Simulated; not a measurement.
Energy ranking of Mo₃Ru₂ structures

Computed with an electronic-structure code, DFT PBE, scalar-relativistic, plane waves, PAW. Settings: cutoff 420 eV, Γ-centred meshes spaced at most about 0.3 Å⁻¹, and about 0.25 Å⁻¹ or finer for metals (2π included), Gaussian smearing. No spin polarisation.

Energies over the elements count from the elements' standard structures at the same level, with no fitted energy shifts.

These are static total energies at zero pressure. Only the structures computed here compete, so a lower one can exist. For metals, differences of a few meV/atom aren't resolved.

Invented guesses were relaxed alike, and ends that match in structure were merged. ΔE counts from the first row. Coordination counts all near atoms (those within 1.25 times the shortest distance at each site; a slash parts the counts of unlike sites). The ends were matched against large subsets of the Crystallography Open Database and the Materials Project, so a missing match doesn't prove that a structure is unreported.

| # | reached from | type and space group | atoms | Å³/atom | coordination | ΔE (meV/atom) | gap on mesh (eV) | in databases |
| --- | --- | --- | --- | --- | --- | --- | --- | --- |
| 1 | Mo and Ru ordered on bcc sites | R-3m (No. 166) | 5 | 15.2 | Mo 8/14, Ru 14 | 0 | 0.00 | no match |
| 2 | Mo and Ru ordered on hcp sites | P6_3/mmc (No. 194) | 10 | 15.0 | Mo 12, Ru 12 | 2 | 0.00 | no match |
| 3 | Mo and Ru ordered on hcp sites | Cmcm (No. 63) | 10 | 15.1 | Mo 12, Ru 12 | 5 | 0.00 | no match |
| 4 | Mo and Ru ordered on hcp sites | P-6m2 (No. 187) | 10 | 15.0 | Mo 12, Ru 12 | 8 | 0.00 | no match |
| 5 | Mo and Ru ordered on hcp sites | P6_3/mmc (No. 194) | 10 | 15.1 | Mo 12, Ru 12 | 54 | 0.00 | no match |
| 6 | Mo and Ru ordered on hcp sites | P-6m2 (No. 187) | 10 | 15.1 | Mo 12, Ru 12 | 66 | 0.00 | no match |

The first two are tied within the noise. The first: Space group R-3m (No. 166), trigonal, a = 4.411 Å, c = 13.508 Å. Mo on a site of symmetry 3m is surrounded by 1 Mo at 2.53 Å, 4 Ru at 2.60–2.62 Å, 3 Mo at 2.73 Å, 3 Ru at 3.18 Å and 3 Mo at 3.22 Å; around Mo on a site of symmetry -3m lie 6 Mo at 2.73 Å and 8 Ru at 2.89–3.01 Å; Ru has 4 Mo at 2.60–2.62 Å, 3 Ru at 2.85 Å, 4 Mo at 2.89–3.01 Å and 3 Mo at 3.18 Å. Its energy over the elements is +0.13 eV/atom. The separate elements lie lower, so it is unstable against them. An observed structure of this formula, if there is one, may be missing.

```cif
data_structure
_symmetry_space_group_name_H-M 'P 1'
_symmetry_Int_Tables_number 1
_cell_length_a 5.1728
_cell_length_b 5.1728
_cell_length_c 5.1728
_cell_angle_alpha 50.472
_cell_angle_beta 50.472
_cell_angle_gamma 50.472
_cell_volume 75.86
loop_
_atom_site_label
_atom_site_type_symbol
_atom_site_fract_x
_atom_site_fract_y
_atom_site_fract_z
_atom_site_occupancy
Mo1 Mo 0.90635 0.90635 0.90635 1
Mo2 Mo 0.50000 0.50000 0.50000 1
Mo3 Mo 0.09365 0.09365 0.09365 1
Ru1 Ru 0.71388 0.71388 0.71388 1
Ru2 Ru 0.28612 0.28612 0.28612 1
```

The second: Space group P6_3/mmc (No. 194), hexagonal, a = 2.768 Å, c = 22.681 Å. Mo on a site of symmetry 3m is surrounded by 3 Ru at 2.72 Å, 6 Mo at 2.77 Å and 3 Mo at 2.94 Å; Mo on a site of symmetry -6m2 is surrounded by 6 Ru at 2.75 Å and 6 Mo at 2.77 Å; Ru has 6 Mo at 2.72–2.75 Å and 6 Ru at 2.77 Å. Counting all near atoms, the first has Mo 8/14, Ru 14 and the second has Mo 12, Ru 12. Cells relaxed within their symmetry can be saddle points.

```
CELL_PARAMETERS angstrom
2.76755 0.00000 0.00000
-1.38377 2.39677 0.00000
0.00000 0.00000 22.68066
ATOMIC_POSITIONS crystal
Mo 0.33333 0.66667 0.05438
Mo 0.33333 0.66667 0.25000
Mo 0.33333 0.66667 0.44562
Mo 0.66667 0.33333 0.75000
Mo 0.66667 0.33333 0.94562
Mo 0.66667 0.33333 0.55438
Ru 0.33333 0.66667 0.65135
Ru 0.33333 0.66667 0.84865
Ru 0.66667 0.33333 0.15135
Ru 0.66667 0.33333 0.34865
```
